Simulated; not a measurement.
## TlCl with Na replacing Tl: gradients before and after relaxing the atoms

Start: a supercell of TlCl (CsCl type, Pm-3m) built from a computed structure from the Materials Project (it need not be an observed phase), with all atoms left at the host's positions.

Space group Fm-3m (No. 225); a = 15.3499 Å.

```
site  Wyckoff  site symmetry       x       y       z
  Na       4a           m-3m  0.0000  0.0000  0.0000
 Tl2      24d           m.mm  0.0000  0.2500  0.2500
 Tl5       8c           -43m  0.2500  0.2500  0.2500
 Tl8      24e           4m.m  0.2500  0.5000  0.5000
Tl12       4b           m-3m  0.5000  0.5000  0.5000
Cl17      32f            .3m  0.1250  0.1250  0.1250
Cl21      32f            .3m  0.3750  0.3750  0.3750
```

One atom of each set is listed; the run and its k-mesh use a cell of 32 atoms with edges of 10.85, 10.85, 10.85 Å.

Level of theory: DFT, PBE, plane waves and PAW, scalar-relativistic, 420 eV cutoff, Γ-centred 2×2×2 k-points, Fermi–Dirac smearing 0.01 eV.

The largest force at the start is 0.20 eV/Å. Relaxing the ions at fixed cell moves them by 0.122 Å at most (atom 17, Cl) and 0.066 Å rms.

| site | moved (Å) | first shell before | first shell after | V_zz before (10²¹ V/m²) | η before |
| --- | --- | --- | --- | --- | --- |
| Na | 0.000 | 8 Cl at 3.32 Å | 8 Cl at 3.20 Å | 0.00 | – |
| Tl2 | 0.000 | 8 Cl at 3.32 Å | 8 Cl at 3.31–3.37 Å | -0.027 | 0.69 |
| Tl8 | 0.028 | 8 Cl at 3.32 Å | 8 Cl at 3.27–3.35 Å | -0.059 | 0.00 |
| Cl17 | 0.122 | 1 Na at 3.32 Å, 7 Tl at 3.32 Å | 1 Na at 3.20 Å, 7 Tl at 3.27–3.45 Å | 0.054 | 0.00 |
| Cl21 | 0.043 | 8 Tl at 3.32 Å | 8 Tl at 3.28–3.37 Å | 0.052 | 0.00 |

(1) What are V_zz and η after the relaxation?

## Answers

(1) 

| site | V_zz after | η after | change of V_zz |
| --- | --- | --- | --- |
| Na | 0.00 | – | 0.00 |
| Tl2 | -1.28 | 0.57 | – |
| Tl8 | -0.79 | 0.00 | -0.74 |
| Cl17 | -0.42 | 0.00 | -0.47 |
| Cl21 | 0.49 | 0.00 | +0.44 |

The largest change of V_zz along a kept axis is on Tl8, from -0.059 to -0.79. The whole tensor moves most on Tl2, by 1.30 along its most changed direction. Small gradients that grow severalfold: Tl2 (-0.027 to -1.28). V_zz changes sign on Cl17 (same axis). On Tl2 the largest principal value lies along another axis in the second run, so the two V_zz can't be compared directly. Other sites without a gradient aren't listed.

The defect repeats with the cell of 32 atoms, so it feels its images: sites between two images don't show the values beside a lone defect, and zeros or small values of η there can come from the images' arrangement. Spin–orbit coupling is left out, which by the program's warning shifts gradients at and beside heavy atoms such as Tl by some per cent, and by up to a factor of two.
Before: The neighbours have not yet relaxed around the defect (largest force 0.20 eV/Å), so a real crystal will differ.
After: The relaxation keeps the site symmetry m-3m of the start, so the impurity can't leave its site; a start off the site could end lower.

Of two timed runs behind this (inputs of 32 atoms), the shorter took 43 s of wall time and the longer 93 s, on one thread of Arm Neoverse V2. Launch command: `dft run input.yaml --threads 1 --pin off --max-ram 3072MiB --backend cpu --events-out ev --progress --plain --runs-dir out`. The machines were shared, and the program was a development build.
